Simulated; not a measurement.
CaO in space group P6_3/mmc (No. 194; Ca on 2d, O on 2c), a = b = 3.9556 Å, c = 4.7431 Å, α = β = 90.00°, γ = 120.00°.

Relaxed with PBEsol. DFT-PBEsol with PAW potentials gives a gap of 3.14 eV.

Problem. What gap does HSE06 give on the same cell (PAW)?

Solution. 4.65 eV, 1.52 eV more. The hybrid was solved on a coarser mesh and at special points; its gap is the smallest among all of these.

```
k  v1 PBEsol  c1 PBEsol  v1 HSE06  c1 HSE06
-  ---------  ---------  --------  --------
Γ       0.00       3.14      0.00      4.65
A      -1.35       4.97       ___       ___
K      -0.28       3.96     -0.29      5.62
H      -0.95       4.71       ___       ___
M      -0.40       4.65       ___       ___
L      -0.78       5.33       ___       ___
```

Problem. Top valence (v1) and lowest conduction level (c1) in eV from each method's valence maximum (which need not be a listed point): supply the withheld HSE06 values.

Solution. 
- H, v1 HSE06: -0.98
- H, c1 HSE06: 6.41
- M, v1 HSE06: -0.40
- M, c1 HSE06: 6.30
- A, v1 HSE06: -1.38
- A, c1 HSE06: 6.57
- L, v1 HSE06: -0.80
- L, c1 HSE06: 7.03

Cost on shared cores: the PBEsol run (SCF on a 8×8×6 mesh, then bands and DOS) very roughly 27 core-seconds, the HSE06 run (SCF on 6×6×5, then a few points) about 3 core-minutes (a rough figure); the tasks are unlike.

The start of the workflow was typed in or built on a structure type; the Crystallography Open Database copy checked does not list it. It is not the phase usual at ambient conditions (space group No. 225). The PBEsol relaxation kept the symmetry of its start; of distortions, only those at the zone centre were tested.

Potentials: the earlier of the program's two PAW sets. The files were generated under PBE; for other functionals the program regenerates the frozen cores, and for LDA and PBEsol the local potential too.
